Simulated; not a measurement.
Na2CO3:
Space group P6₃/mmc (No. 194); a = b = 5.276 Å, c = 6.354 Å, α = β = 90.00°, γ = 120.00°

| atom | site | symmetry | x | y | z |
|---|---|---|---|---|---|
| Na | 2c | -6m2 | 0.3333 | 0.6667 | 0.2500 |
| Na | 2a | -3m. | 0.0000 | 0.0000 | 0.0000 |
| C | 2d | -6m2 | 0.6667 | 0.3333 | 0.2500 |
| O | 6h | mm2 | 0.3829 | 0.1915 | 0.2500 |

Relaxed with PBE.

**Question.** Which orbitals make up the states near the band edges in plane-wave PAW PBE?

**Answer.** Top 1 eV of the valence band: O 2p 99 %. Bottom 1 eV of the conduction band: Na 3s 72 %, O 2s 17 %. Projections are on Löwdin-orthogonalised atomic valence shells; empty p or d shells of many metals are not among them.

**Question.** Tabulate the density of states.

**Answer.** States/eV per cell of 12 atoms, in 0.25 eV bins, energy from the valence-band maximum.

```csv
E (eV),total,O 2p,C 2p,Na 3s
-7.85,4.91,2.74,0.03,0.25
-7.60,8.48,4.71,0.03,0.21
-7.35,0.00,0.00,0.00,0.00
-7.10,0.00,0.00,0.00,0.00
-6.85,0.00,0.00,0.00,0.00
-6.60,0.38,0.25,0.05,0.03
-6.35,7.21,4.82,1.00,0.32
-6.10,13.86,8.78,3.38,0.15
-5.85,22.66,14.14,5.90,0.08
-5.60,3.89,2.45,0.94,0.01
-5.35,0.00,0.00,0.00,0.00
-5.10,0.00,0.00,0.00,0.00
-4.85,0.00,0.00,0.00,0.00
-4.60,0.00,0.00,0.00,0.00
-4.35,0.00,0.00,0.00,0.00
-4.10,0.00,0.00,0.00,0.00
-3.85,0.00,0.00,0.00,0.00
-3.60,0.00,0.00,0.00,0.00
-3.35,0.00,0.00,0.00,0.00
-3.10,0.00,0.00,0.00,0.00
-2.85,0.00,0.00,0.00,0.00
-2.60,8.27,7.42,0.03,0.69
-2.35,8.13,7.56,0.02,0.39
-2.10,16.65,16.01,0.04,0.23
-1.85,16.95,16.57,0.02,0.08
-1.60,14.00,13.81,0.00,0.02
-1.35,0.00,0.00,0.00,0.00
-1.10,0.00,0.00,0.00,0.00
-0.85,0.00,0.00,0.00,0.00
-0.60,5.97,5.89,0.00,0.00
-0.35,7.51,7.44,0.01,0.00
-0.10,2.52,2.51,0.00,0.00
0.15,0.00,0.00,0.00,0.00
0.40,0.00,0.00,0.00,0.00
0.65,0.00,0.00,0.00,0.00
0.90,0.00,0.00,0.00,0.00
1.15,0.00,0.00,0.00,0.00
1.40,0.00,0.00,0.00,0.00
1.65,0.00,0.00,0.00,0.00
1.90,0.00,0.00,0.00,0.00
2.15,0.00,0.00,0.00,0.00
2.40,0.00,0.00,0.00,0.00
2.65,0.00,0.00,0.00,0.00
2.90,0.00,0.00,0.00,0.00
3.15,0.01,0.00,0.00,0.01
3.40,0.21,0.00,0.00,0.15
3.65,0.39,0.01,0.00,0.28
3.90,0.54,0.03,0.01,0.39
4.15,0.75,0.04,0.02,0.53
4.40,0.93,0.06,0.03,0.65
4.65,1.70,0.21,0.28,0.95
4.90,2.79,0.51,0.65,1.28
5.15,3.74,1.00,1.22,1.08
5.40,11.64,4.61,5.35,0.89
5.65,1.66,0.37,0.29,0.67
5.90,1.52,0.20,0.08,0.86
6.15,2.94,0.26,0.11,1.35
6.40,1.59,0.15,0.06,0.88
6.65,1.08,0.09,0.02,0.74
6.90,1.89,0.14,0.02,1.39
7.15,2.30,0.16,0.05,1.29
7.40,2.96,0.21,0.12,1.35
7.65,2.87,0.14,0.10,1.11
7.90,2.43,0.09,0.10,0.95
```

Space group P6_3/mmc. The first step of the workflow began from a Materials Project structure, measured or hypothetical; the Crystallography Open Database copy checked does not list it. COD files the formula under space group No. 12, so this cell is another polymorph or a model. Whether it is the stable phase at ambient conditions was not checked. The cell was relaxed with PBE under the symmetry of its start; its stability against distortions is not shown here.

Potentials: the later of the program's two PAW sets.
